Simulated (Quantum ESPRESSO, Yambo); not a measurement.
Quasiparticle gap of MoS$_{2}$ monolayer

```xyz
3
Lattice="3.1543 0.0000 0.0000 -1.5771 2.7317 0.0000 0.0000 0.0000 16.1000" Properties=species:S:1:pos:R:3 pbc="T T T"
S      1.5771     0.9106    -1.5676
S      1.5771     0.9106     1.5676
Mo     0.0000     0.0000     0.0000
```

The layer was cut from Materials Project entry mp-1018809 and relaxed with PBE+D3(BJ) in a cell 16.1 Å high, with the Coulomb interaction truncated along z.

Starting point: PBE (pw.x of Quantum ESPRESSO, ONCV potentials, without SOC). G0W0 in Yambo: 6×6×1 Γ-centred k mesh, bands 2 to 94 and a 6 Ry block in the screening, 94 bands in G with the Bruneval-Gonze terminator, plasmon pole fitted at 27.2 eV, slab-truncated Coulomb interaction, stochastic integration of W near q = 0.

```json
{
 "PBE gap along the band path": "1.78 eV",
 "PBE gap between the mesh's edge points (K → K)": "1.78 eV",
 "G0W0 gap between the same points": "2.58 eV"
}
```

```
k point  band  E PBE (eV)  E QP (eV)  shift (eV)     Z
-------  ----  ----------  ---------  ----------  ----
Γ          VB       -0.08      -0.22       -0.14  0.74
Γ          CB        2.84       3.53        0.70  0.74
M          VB       -0.64      -0.90       -0.25  0.74
M          CB        2.35       3.25        0.91  0.73
K          VB        0.00       0.00        0.00  0.74
K          CB        1.78       2.58        0.80  0.74
```

Energies count from the PBE valence-band maximum.

Convergence of the G0W0 settings was not tested.

Spin-orbit splittings are left out.
